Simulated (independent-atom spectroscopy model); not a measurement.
## X-ray reflectivity of CaF₂ / SiO₂

Simulated: specular X-ray reflectivity by Parratt recursion with Névot-Croce roughness and Henke factors; no beam divergence or background; θ is the grazing angle of incidence, not 2θ. Photon energy 8047.8 eV; layers from the top.

```csv
layer,density (g/cm³),thickness (nm),roughness of its top (nm)
CaF₂,2.85,1.93,0.64
SiO₂,2.2,substrate,0.59
```

```
θ (°)  log₁₀ R
  0.1    -0.01
 0.15    -0.02
  0.2    -0.04
 0.25    -0.95
  0.3    -1.46
 0.35    -1.81
  0.4    -2.08
 0.45    -2.30
  0.5    -2.49
 0.55    -2.67
  0.6    -2.82
 0.65    -2.97
  0.7    -3.10
 0.75    -3.23
  0.8    -3.35
 0.85    -3.47
  0.9    -3.59
 0.95    -3.71
    1    -3.82
 1.05    -3.94
  1.1    -4.05
 1.15    -4.17
  1.2    -4.28
 1.25    -4.40
  1.3    -4.52
 1.35    -4.64
  1.4    -4.76
 1.45    -4.88
  1.5    -5.01
 1.55    -5.14
  1.6    -5.27
 1.65    -5.40
  1.7    -5.54
 1.75    -5.68
  1.8    -5.82
 1.85    -5.97
  1.9    -6.11
 1.95    -6.26
    2    -6.42
 2.05    -6.57
  2.1    -6.72
 2.15    -6.87
  2.2    -7.02
 2.25    -7.16
  2.3    -7.30
 2.35    -7.43
  2.4    -7.55
 2.45    -7.66
  2.5    -7.76
 2.55    -7.85
```

The reflectivity stays below one half from 0.25° on. Away from its ends the grid shows no minima deeper than 0.02 in log₁₀ R, and log₁₀ R is -7.9 at 2.55°.
